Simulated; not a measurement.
## MoPd under strains and displacements

All numbers below come from DFT PBE, scalar-relativistic, plane waves, PAW.

Plane waves to 420 eV, a k mesh through Γ of 15×15×8 on the computed 2-atom cell and Gaussian smearing (0.10 eV); no spin polarisation.

Reference cell:

```yaml
crystal:
  lattice:
    - [2.79390, 0.00000, 0.00000]
    - [-1.39695, 2.41958, 0.00000]
    - [0.00000, 0.00000, 4.56637]
  atoms:
    - { symbol: Mo, position: [0.66667, 0.33333, 0.50000] }
    - { symbol: Pd, position: [0.33333, 0.66667, 0.00000] }
```

Each variant moves atoms of this cell by the vectors given, if any (Å), and then applies a symmetric strain (tensor components, Cartesian axes). The reference cell isn't relaxed at this level. Energies are per atom at zero smearing, counted from the lowest variant. Pressure is positive in compression.

1. no strain; moves: Mo1 (0.000, 0.000, 0.090)
2. no strain; moves: Pd2 (0.000, 0.000, 0.150)
3. no strain; moves: Pd2 (-0.106, 0.056, 0.089)

```csv
result,ΔE (meV/atom),P (GPa),largest force (eV/Å)
A,29.6,0.61,1.26
B,0.0,-0.96,0.73
C,12.2,-0.65,0.85
```

Question: Which variant gave which result?

Answer: A is 2, B is 1, C is 3.

Run times: 3 timed runs behind this (PBE single point; inputs of 2 atoms) took 4.1 to 19 s of wall time each, on one thread (processor not recorded). The program was a development build.
